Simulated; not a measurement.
## Lu$_{2}$CF$_{3}$: reading a single point

```yaml
crystal:
  lattice:
    - [5.22286, 0.00000, 0.00000]
    - [0.00000, 10.27856, 0.00000]
    - [-0.12047, 0.00000, 3.50018]
  atoms:
    - { symbol: Lu, position: [0.21142, 0.07801, 0.21877] }
    - { symbol: Lu, position: [0.78858, 0.57801, 0.78123] }
    - { symbol: Lu, position: [0.78858, 0.92199, 0.78123] }
    - { symbol: Lu, position: [0.21142, 0.42199, 0.21877] }
    - { symbol: F, position: [0.97811, 0.25000, 0.89000] }
    - { symbol: F, position: [0.02189, 0.75000, 0.11000] }
    - { symbol: F, position: [0.38895, 0.63624, 0.33011] }
    - { symbol: F, position: [0.61105, 0.13624, 0.66989] }
    - { symbol: F, position: [0.61105, 0.36376, 0.66989] }
    - { symbol: F, position: [0.38895, 0.86376, 0.33011] }
    - { symbol: C, position: [0.26655, 0.75000, 0.26433] }
    - { symbol: C, position: [0.73345, 0.25000, 0.73567] }
```

Level: PBE, no spin polarisation; 420 eV; 5×3×8 Γ-centred mesh; fermi-dirac occupations (width 0.1 eV); the program, fixed geometry.

(1) What does the stress say?

(2) What is the formation energy?

(3) What do density and ELF say about some of the short contacts?

(4) What happens at the Fermi level?

Origin: a known structure type with other elements, at an estimated volume, so it need not be a known compound. Caveats: many states at the Fermi level without spin polarisation, so a magnetic state may lie lower; atoms or cell far from equilibrium.

## Answers

(1) The pressure is 13.9 GPa (compression positive), so with the atoms held at these fractions the cell would first expand; the forces are large, so a full relaxation may end otherwise. The principal stresses 4.2, 17.7, 19.8 GPa differ, so its shape would change too.

(2) 0.24 eV an atom against the elements' usual phases (free molecules for gases, crystals otherwise, with no correction for O₂ or N₂), so at this geometry it isn't bound against them. Relaxing would lower it.

(3) F–C at 1.35 Å: least valence density 1.53 e/Å³ and ELF 0.16 there. Lu–F at 2.42 Å: least valence density 0.23 e/Å³ and ELF 0.05 there. These are pseudo-fields; inside the PAW spheres they differ from the all-electron ones.

(4) It is a metal, with about 9.9 states/eV a cell as the mean within 0.25 eV of the Fermi level, mostly Lu d (64 %) and C p (14 %).

The run behind this (12 atoms in its input) needed 2.1 min of wall time on one thread (processor not recorded). The program was a development build.
